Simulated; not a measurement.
Input file for the unnamed code:

Unnamed-code input:
```yaml
crystal:
  lattice:
    - [3.0244581627, 0.0, 0.0]
    - [-1.5122290814, 2.6192576016, 0.0]
    - [0.0, 0.0, 3.2234119975]
  atoms:
    - { symbol: Ti, position: [0.0, 0.0, 0.0] }
    - { symbol: B, position: [0.3333333333, 0.6666666667, 0.5] }
    - { symbol: B, position: [0.6666666667, 0.3333333333, 0.5] }
kpoints:
  mp_grid: { grid: [15, 15, 13] }
  band_path:
    path:
      - [[0.0, 0.0, 0.0], [0.5, 0.0, 0.0], [0.3333333333, 0.3333333333, 0.0], [0.0, 0.0, 0.0], [0.0, 0.0, 0.5], [0.5, 0.0, 0.5], [0.3333333333, 0.3333333333, 0.5], [0.0, 0.0, 0.5]]  # Γ-M-K-Γ-A-L-H-A
      - [[0.5, 0.0, 0.5], [0.5, 0.0, 0.0]]  # L-M
      - [[0.3333333333, 0.3333333333, 0.5], [0.3333333333, 0.3333333333, 0.0]]  # H-K
    npoints: 12
hamiltonian:
  xc: r2scan
  pseudopotentials: { kind: paw }
scf:
  n_extra_bands: 8
  convergence: { dr2_threshold: 0.0000000001 }
  occupations: { method: gaussian, width: 0.05 }
checkpoint: { write: metal.run }
output:
  forces: true
  stress: true
  eigenvalues: true
  cutoff_correction: 700 eV
  dos:
    e_range: [-15.0, 12.0]
    de: 0.05
    nscf_kmesh: { grid: [24, 24, 19] }
    projected: { site_lists: { cell: [B, Ti] } }
```

Output (shortened):

```
Pseudopotentials: kind: paw
Pseudopotential: Ti, paw, valence charge 12
Pseudopotential: B, paw, valence charge 3
Functional definition: r2SCAN
Crystal: 3 atoms, lattice volume = 25.535 Å³
Basis set: ecut = 500 eV, 647 PW (Γ), exchange–correlation on 96×96×96 points (64 copies of the dense FFT grid, shifted against one another)
Bands: 17, of which v1, the nominal top of the filled ones, is band 9 counted from 1 (8 counted from 0)
Symmetry: 24 space group operations
Space group: P6/mmm (ITA 191), of the structure as read, at distance tolerance 2.9e-5 Å
k-points: 189 of 2925
PAW frozen core: Ti, regenerated for the run's functional
PAW frozen core: B, regenerated for the run's functional
Initial wavefunctions: pseudopotential atomic-orbital guess
Eigensolver: davidson
Functional: x = r2scan, c = r2scan; τ floored in thin density (d = 2e-4 eV/Å³)
SCF iter   1: F=—  HF=-2820.777632 eV  |F-HF|=—  |Δ(HF+E_count)|=         —  Δρ=1.37e-2  dr2=4.70e-2  dr2_τ=2.96e-1  ethr=1.77e-3  ⟨swp⟩=5.1  Hψ=14359  notcnv=0  defer=55
all-band conjugate gradients solve this SCF's bands
preconditioner: auto → none
SCF iter   2: F=—  HF=-2820.847428 eV  |F-HF|=—  |Δ(HF+E_count)|=   6.98e-2  Δρ=1.00e-2  dr2=3.39e-2  dr2_τ=2.83e-3  ethr=2.61e-4  ⟨swp⟩=2.6  Hψ=7311  notcnv=0  defer=529
SCF iter   3: F=—  HF=-2820.840020 eV  |F-HF|=—  |Δ(HF+E_count)|=   7.41e-3  Δρ=3.16e-3  dr2=1.19e-3  dr2_τ=6.47e-5  ethr=1.89e-4  ⟨swp⟩=3.1  Hψ=4908  notcnv=0  defer=529
SCF iter   4: F=—  HF=-2820.840478 eV  |F-HF|=—  |Δ(HF+E_count)|=   4.58e-4  Δρ=6.43e-4  dr2=4.75e-5  dr2_τ=1.67e-5  ethr=6.61e-6  ⟨swp⟩=2.1  Hψ=4878  notcnv=0  defer=529
SCF iter   5: F=—  HF=-2820.840509 eV  |F-HF|=—  |Δ(HF+E_count)|=   3.04e-5  Δρ=1.48e-4  dr2=2.03e-6  dr2_τ=2.95e-7  ethr=2.64e-7  ⟨swp⟩=2.3  Hψ=3728  notcnv=0  defer=529
SCF iter   6: F=—  HF=-2820.840513 eV  |F-HF|=—  |Δ(HF+E_count)|=   4.14e-6  Δρ=1.35e-5  dr2=4.53e-8  dr2_τ=1.64e-9  ethr=1.13e-8  ⟨swp⟩=2.0  Hψ=4175  notcnv=0  defer=529
SCF iter   7: F=—  HF=-2820.840513 eV  |F-HF|=—  |Δ(HF+E_count)|=   3.39e-8  Δρ=1.94e-6  dr2=6.01e-10  dr2_τ=3.70e-11  ethr=2.52e-10  ⟨swp⟩=2.0  Hψ=3676  notcnv=0  defer=529
SCF iter   8: F=-2820.840513 eV  HF=-2820.840513 eV  |F-HF|=7.73e-12  |Δ(HF+E_count)|=   1.32e-9  Δρ=3.69e-7  dr2=2.36e-11  dr2_τ=7.21e-13  ethr=1.00e-12  ⟨swp⟩=8.4  Hψ=13859  notcnv=0
SCF 1 converged in 8 iterations: F = -2820.840513 eV  dr2 = 2.36e-11
NSCF: frozen V_eff on 111 k-points
NSCF: frozen V_eff on 610 k-points
SCF converged after 8 iterations
Free energy (F): -2820.840513 eV
Harris-Foulkes:  -2820.840513 eV  (|F-HF|=7.73e-12)
Internal energy: -2820.840190 eV  (E = F + TS)
E sigma→0 (E₀):  -2820.840351 eV
Entropy (-TS):   -0.000323 eV (-0.108 meV/atom)
Estimated correction to a cutoff of 700 eV: -0.003259 eV
Fermi energy:    15.385868 eV
--- Per-component energies (eV) ---
  E_band       = -107.811222
  E_kinetic    = 376.250144
  E_local      = -781.347361  (includes V_loc(G=0)·N_el)
  E_nonlocal   = 27.684310
  E_hartree    = 331.096977
  E_xc         = -159.081708
  E_vxc        = -220.130622  (∫ρ·V_xc dr)
  E_paw        = -1216.789926  (= ΣΔE_a)
  E_vpaw       = -185.600806  (= ΣTr[D̂ρ^β])
  E_aug_tail   = 0.000092  (compensation charges beyond the density's cutoff)
  E_vtau       = 13.139173  (kinetic-family band-sum trace: ∫τ·v_τ [+ j·A + Jᵃ·Aᵃ] dr)
  E_ewald      = -1398.362377
  E_core_change = -0.290341  (= ΣΔE_core)
  E_smearing   = -0.000323  (= −TS)
  E_closure    =  0.000000  (closes the sum)
  Σ components = -2820.840513   (vs F -2820.840513, Δ=0.00e0)
  [band-id]    e_kinetic+e_local+e_nonlocal+2·e_hartree+e_vxc+e_vpaw+e_augmentation_tail+e_vtau = -107.811116   (vs E_band -107.811222, Δ=1.06e-4)
--- Forces (eV/Å), atoms counted from 1 ---
  atom   1  Ti     0.00000000     0.00000000     0.00000000
  atom   2  B      0.00000000     0.00000000     0.00000000
  atom   3  B      0.00000000     0.00000000     0.00000000
  max |Σ_I F_I| component: 1.85e-17 eV/Å
--- Stress (GPa, compression-positive) ---
       -0.020122       0.000000       0.000000
        0.000000      -0.020122       0.000000
        0.000000       0.000000      -0.014523
  P = ⅓ Tr σ = -0.0183 GPa (-0.183 kbar)
  The stress holds the Pulay correction. Without it, at fixed plane waves, as pw.x and ABINIT print it: P = -0.0830 GPa
  The stress includes an estimate of the error left by incomplete SCF convergence (largest component -0.0002 GPa).
--- Band table (eV; the first three rows and the last of 189) ---
  k-point 0: bands = ["-44.0335", "-19.3321", "-19.0087", "-19.0087", "0.8339", "12.5919", "12.5919", "12.7768", "13.1620", "17.3751", "17.3751", "19.2397", "19.2397", "21.3470", "21.3470", "22.4690", "24.9189"]
  k-point 1: bands = ["-44.0326", "-19.3444", "-19.0077", "-19.0077", "0.9164", "11.8804", "12.6579", "12.6579", "13.9719", "17.1556", "17.1556", "19.0934", "19.0934", "21.6753", "21.6753", "22.4578", "25.1961"]
  k-point 2: bands = ["-44.0301", "-19.3784", "-19.0050", "-19.0050", "1.1565", "10.7701", "12.8540", "12.8540", "14.8465", "16.6643", "16.6643", "18.6813", "18.6813", "22.4265", "22.4827", "22.4827", "25.7037"]
  k-point 188: bands = ["-43.9540", "-19.4231", "-19.2758", "-19.2758", "6.1192", "6.1192", "9.1882", "11.9186", "11.9186", "18.0194", "19.6577", "19.6577", "20.1778", "20.1778", "22.8230", "27.3204", "27.3204"]
  band table: 17 of 17 bands, residual norms ≤ 1.0e-3 eV
```

Cost: roughly 28 core-seconds on shared cores.

The r²SCAN relaxation kept the symmetry of its start; of distortions, only those at the zone centre were tested. The run is not spin-polarised.

Potentials: the later of the program's two PAW sets.

The unnamed code is a plane-wave DFT program.
